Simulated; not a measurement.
With PBEsol in a plane-wave PAW code, Al2ZnTe4 in the tetragonal phase (I-4; Al on 2d, Al on 2b, Zn on 2a, Te on 8g) relaxes to a = 5.962 Å, c = 11.776 Å. Al on 2d has 4 nearest neighbours from 2.63 Å (tetrahedral); Al on 2b has 4 nearest neighbours from 2.63 Å (tetrahedral); Zn has 4 nearest neighbours from 2.64 Å (tetrahedral); Te has 3 nearest neighbours from 2.63 Å (trigonal pyramidal). Against the elements it lies at -0.41 eV/atom, with no fitted shifts.

It is gapped at this level: 1.56 eV (indirect). The valence maximum lies at Γ and the conduction minimum at M. HSE06 on the same cell gives 2.32 eV. Gap from PBEsol with spin–orbit coupling: 1.29 eV. Electrons at the band edge weigh 0.22, 0.40, 0.40 mₑ (principal values).

An equation-of-state fit gives a bulk modulus of 344 kbar.

The first step of the workflow began from a Materials Project structure, measured or hypothetical; the Crystallography Open Database files this formula in space group No. 82, but the cells were not matched. Its standing as an ambient phase is unchecked. Symmetry was held in the PBEsol relaxation; whether a distortion lowers the energy is not shown. The references are the lowest solids computed at this level, not always the standard phases. Scalar-relativistic: spin–orbit coupling is off unless named, which matters more the heavier the elements.

Potentials: the later of the program's two PAW sets.
